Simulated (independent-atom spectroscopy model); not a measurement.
## X-ray reflectivity of Cu / Al₂O₃ / VO₂ / WSe₂ / GaN

Simulated: specular X-ray reflectivity by Parratt recursion with Névot-Croce roughness and Henke factors; no beam divergence or background; θ is the grazing angle of incidence, not 2θ. Photon energy 17479.3 eV; layers from the top.

```
layer  density (g/cm³)  thickness (nm)  roughness of its top (nm)
   Cu             8.31            5.38                       0.17
Al₂O₃             3.64            12.8                       0.87
  VO₂             4.18            1.76                       0.51
 WSe₂             8.44            42.9                       0.29
  GaN             6.15       substrate                       0.31
```

(θ (°), log₁₀ R): (0.060, -0.01), (0.070, -0.02), (0.080, -0.02), (0.090, -0.02), (0.100, -0.03), (0.110, -0.03), (0.120, -0.04), (0.130, -0.05), (0.140, -0.09), (0.150, -1.04), (0.160, -0.12), (0.170, -0.12), (0.180, -0.24), (0.190, -0.52), (0.200, -0.91), (0.210, -1.16), (0.220, -0.91), (0.230, -0.89), (0.240, -0.81), (0.250, -0.88), (0.260, -1.02), (0.270, -1.12), (0.280, -1.43), (0.290, -1.69), (0.300, -1.84), (0.310, -2.01), (0.320, -1.79), (0.330, -1.80), (0.340, -1.87), (0.350, -1.85), (0.360, -2.05), (0.370, -2.44), (0.380, -2.63), (0.390, -3.27), (0.400, -3.16), (0.410, -2.73), (0.420, -2.74), (0.430, -2.56), (0.440, -2.51), (0.450, -2.78), (0.460, -2.97), (0.470, -3.05), (0.480, -3.52), (0.490, -3.11), (0.500, -2.87), (0.510, -2.87), (0.520, -2.70), (0.530, -2.63), (0.540, -2.79), (0.550, -2.91)

The reflectivity stays below one half from 0.19° on. Away from its ends the grid shows 6 minima deeper than 0.02 in log₁₀ R, and log₁₀ R is -2.9 at 0.55°. Above the critical angle this step would barely resolve the fastest fringes.
